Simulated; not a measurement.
## Computed properties of MgZn3S4 (ordering on rocksalt)

All numbers come from an electronic-structure code. No spin polarisation. The prototype was imposed, so other structures may be more stable.

Structure: MgZn3S4, ordered on the rocksalt lattice (Pm-3m) with 8 atoms a cell, at its r2SCAN minimum. It is cubic, Pm-3m (No. 221); conventional cell a = 5.099 Å, 16.57 Å³ an atom. Mg is surrounded by 6 S at 2.55 Å; S is surrounded by 6 Zn at 2.55 Å; Zn is surrounded by 6 S at 2.55 Å; S is surrounded by 4 Zn at 2.55 Å and 2 Mg at 2.55 Å.

```cif
data_structure
_symmetry_space_group_name_H-M 'P 1'
_symmetry_Int_Tables_number 1
_cell_length_a 5.0989
_cell_length_b 5.0989
_cell_length_c 5.0989
_cell_angle_alpha 90.000
_cell_angle_beta 90.000
_cell_angle_gamma 90.000
_cell_volume 132.57
loop_
_atom_site_label
_atom_site_type_symbol
_atom_site_fract_x
_atom_site_fract_y
_atom_site_fract_z
_atom_site_occupancy
Mg1 Mg 0.00000 0.00000 0.00000 1
S1 S 0.50000 0.50000 0.50000 1
Zn1 Zn 0.50000 0.50000 0.00000 1
S2 S 0.00000 0.00000 0.50000 1
Zn2 Zn 0.50000 0.00000 0.50000 1
S3 S 0.00000 0.50000 0.00000 1
Zn3 Zn 0.00000 0.50000 0.50000 1
S4 S 0.50000 0.00000 0.00000 1
```

Gaps on the r2SCAN cell, each the least over its mesh and the special points:

| level | k mesh | gap (eV) | kind | edges | least direct gap (eV) |
| --- | --- | --- | --- | --- | --- |
| PBE | 6×6×6 | none (overlap 0.25) | – | – | – |
| r2SCAN | 6×6×6 | 0.20 | indirect | R → Γ | 0.66 |
| HSE06 | 4×4×4 | 0.81 | indirect | R → Γ | 1.20 |

All runs use a smearing of 0.02 eV.
Wave cutoffs: 420 eV, 500 eV (r2SCAN).

HSE06 gives an indirect gap of 0.81 eV, from R to Γ; the least direct gap is 1.20 eV at Γ.

The levels disagree on the kind of gap: indirect with r2SCAN, HSE06; no gap with PBE.

Where bands overlap the cell is a metal at that level, and these k meshes limit energies, forces and stress. Overlaps of a few tenths of an eV in semilocal functionals can be an artefact that a hybrid or GW lifts.

The meshes of the hybrids are coarse, so their gaps aren't converged to the digits shown.

Wall-clock times with 8 atoms in the input: PBE band structure, 6.4 s on 2 threads; r2SCAN single point, 7.9 s on 2 threads; r2SCAN relaxation, 14 s on 2 threads; PBE relaxation, 18 s on 2 threads; HSE06 single point, 53 s on one NVIDIA H100 GPU, with 2 threads. They ran on 2 threads of AMD EPYC 7R13 (Zen 3), plus one NVIDIA H100 GPU for one of the runs. The times give a sense of scale, and aren't a controlled comparison. The hosts were shared, and the program was a development build.
